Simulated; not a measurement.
WGe₂N₄:
```xyz
7
Lattice="3.0224 0.0000 0.0000 -1.5112 2.6175 0.0000 0.0000 0.0000 41.0000" Properties=species:S:1:pos:R:3 pbc="T T F"
N      0.0000     1.7450    16.7913
Ge     1.5112     0.8725    17.4058
N      1.5112     0.8725    19.2829
W      0.0000     0.0000    20.5000
N      1.5112     0.8725    21.7171
Ge     1.5112     0.8725    23.5942
N      0.0000     1.7450    24.2087
```
The layer is periodic in x and y and isolated along z.

In-plane strain on the PBE-relaxed layer, atoms relaxed; the unnamed program at the PBE level (PAW). Band edges on the k-mesh, from the upper vacuum level. Strained cells keep their symmetry and size, so buckling under compression is not allowed; words on stability below refer to the unstrained layer.

```tsv
strain x / y (%)	ΔE (meV/atom)	tension xx (N/m)	tension yy (N/m)	thickness (Å)	VBM (eV)	CBM (eV)
-4 / -4	72.4	-27.77	-27.77	7.62	-5.77	-3.60
-2 / -2	(withheld)	(withheld)	(withheld)	(withheld)	(withheld)	(withheld)
-1 / 0	1.6	-4.66	-1.40	7.44	-5.33	-3.98
0 / 0	0.0	0.00	0.00	7.42	-5.30	-4.03
1 / 0	(withheld)	(withheld)	(withheld)	(withheld)	(withheld)	(withheld)
2 / 2	16.0	10.87	10.87	7.33	-5.21	-4.26
4 / 4	61.2	19.91	19.91	7.25	-5.19	-4.49
```

**Question.** Fill in the missing entries.

**Answer.** 
- 1 / 0, ΔE (meV/atom): 1.6
- 1 / 0, tension xx (N/m): 4.40
- 1 / 0, tension yy (N/m): 1.36
- 1 / 0, thickness (Å): 7.40
- 1 / 0, VBM (eV): -5.27
- 1 / 0, CBM (eV): -4.09
- -2 / -2, ΔE (meV/atom): 17.4
- -2 / -2, tension xx (N/m): -12.82
- -2 / -2, tension yy (N/m): -12.82
- -2 / -2, thickness (Å): 7.51
- -2 / -2, VBM (eV): -5.48
- -2 / -2, CBM (eV): -3.82

Space group P-6m2 (MA2Z4 (prismatic core, outer Z over the empty site)-type). The layer was typed in or built on a layer type; whether it exists free-standing was not checked. Symmetry was held in the PBE relaxation; its stability against distortions is not shown here. The run is not spin-polarised. Spin–orbit coupling is left out wherever it is not named.

Potentials: the later of the program's two PAW sets.

Edges and masses are those of Kohn–Sham bands, whose gap is no quasiparticle gap.
